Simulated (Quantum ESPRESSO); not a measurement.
```
CELL_PARAMETERS angstrom
      2.13533    -6.02403     0.00000
      2.13533     6.02403     0.00000
      0.00000     0.00000     4.25994
ATOMIC_POSITIONS crystal
  Sn 0.12871 0.87129 0.25000
  Sn 0.87129 0.12871 0.75000
  Se 0.35327 0.64673 0.25000
  Se 0.64673 0.35327 0.75000
```
The cell comes from the Materials Project (a computed structure). It is SnSe in Cmcm; whether this form has been observed was not checked. Stability against distortions was not tested. Forces on the atoms reach 0.19 eV/Å at this level.

With PBE (a modified build of Quantum ESPRESSO; gradients by PAW reconstruction on its ground state; JTH PAW datasets, 20 Ha):

| quantity | PBE |
|---|---|
| Vzz Sn (a.u.) | -1.300 |

Cores are frozen. Sn, Se had no test against all-electron runs. Spin–orbit coupling is left out, a limit on Sn.

Task: What does the LDA, on its own JTH datasets and the same geometry, give?

Result: 
```json
[
 {"quantity": "Vzz Sn (a.u.)", "LDA": "-1.283", "LDA − PBE": "+0.017"}
]
```

As single numbers, gradients under 0.02 a.u. lie near what cutoff and mesh leave (some 0.003 a.u. in our sweeps).
